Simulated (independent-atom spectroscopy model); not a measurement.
**Electron backscattering and penetration of Lu₅In₄Pd₂**

Material: Lu₅In₄Pd₂, density 9.964 g/cm³ (from a DFT-relaxed cell). Monte Carlo simulation with 6000 electron tracks, free-atom Dirac elastic cross sections and the Joy-Luo stopping power; no straggling, secondaries or channelling.

Beam tilt 70° from the normal.

```csv
beam (keV),backscatter coefficient,mean exit energy / beam energy,depth holding 99 % of tracks (nm),median deposition depth (nm),radius holding 90 % of exits (nm)
7,0.64,0.83,170,39,95
15,0.66,0.84,550,140,290
20,0.67,0.85,860,220,450
```

Run: 0.89 s of CPU time on 1 thread of Intel(R) Xeon(R) Processor @ 2.60GHz (shared host), peak memory 0.87 GiB.
